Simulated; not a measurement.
# Ra₃Rh (antiAuCu3 structure)

Computed with an electronic-structure code (plane waves, PAW, 600 eV cutoff): PBEsol, scalar-relativistic, no spin polarisation, Γ-centred 6×6×6 mesh, 0.05 eV Gaussian smearing; PAW files: the program's generated set soft_2.

```yaml
crystal:
  lattice:
    - [5.53031, 0.00000, 0.00000]
    - [0.00000, 5.53031, 0.00000]
    - [0.00000, 0.00000, 5.53031]
  atoms:
    - { symbol: Ra, position: [0.00000, 0.50000, 0.50000] }
    - { symbol: Ra, position: [0.50000, 0.50000, 0.00000] }
    - { symbol: Ra, position: [0.50000, 0.00000, 0.50000] }
    - { symbol: Rh, position: [0.00000, 0.00000, 0.00000] }
```

The cell came from substitution into a structure type; no database entry of this phase was matched, which doesn't show that none exists.

At this volume the pressure is -1.6 GPa, so the search was stopped short, and this level's equilibrium lies at a smaller volume.

The cell has space group Pm-3m (read at 0.01 Å). In it the stress is -1.62, -1.62, -1.62, 0.00, 0.00, 0.00 GPa and the largest force component 0.000 eV/Å. Each change below starts from this cell, without further relaxation. Stress is in GPa, positive in compression, in the order xx, yy, zz, yz, xz, xy; energies are counted from the cell above and are free energies with the smearing's entropy, which match forces and stress in a metal.

**Question.** What happens when atom 4 (Rh) is moved by 0.12 Å along z?

**Answer.** The energy changes by -6.1 meV per cell, and the force on it along the shift is 0.102 eV/Å (−F/u = -0.85 eV/Å²). Stress: -1.62, -1.62, -1.60, 0.00, 0.00, 0.00.
```tsv
atom	Fx (eV/Å)	Fy	Fz
Ra1	0.000	0.000	-0.085
Ra2	0.000	0.000	0.068
Ra3	0.000	0.000	-0.085
Rh4	0.000	0.000	0.102
```

**Question.** What stress follows from an engineering strain of 1 % in yy, atoms carried along?

**Answer.** -1.75, -1.73, -1.75, 0.00, 0.00, 0.00 GPa; the energy changes by 17.7 meV per cell.
The change of the stress over the strain gives a clamped-atom stiffness of about 11.1 GPa for this component, a secant value that lies under the elastic constant in tension and over it in compression, by several per cent for each per cent of strain.
In a harmonic crystal the energy would rise by V(½Cε² − σ₀ε), with σ₀ the stress of the unstrained cell, = 17.7 meV, which matches.

Scalar-relativistic only: spin–orbit splittings of the heavy atoms' levels are missing.

Cost: 3 timed runs behind this (PBEsol single point; inputs of 4 atoms) took 15 to 24 s of wall time each, on 4 threads (processor not recorded). The program was a development build.
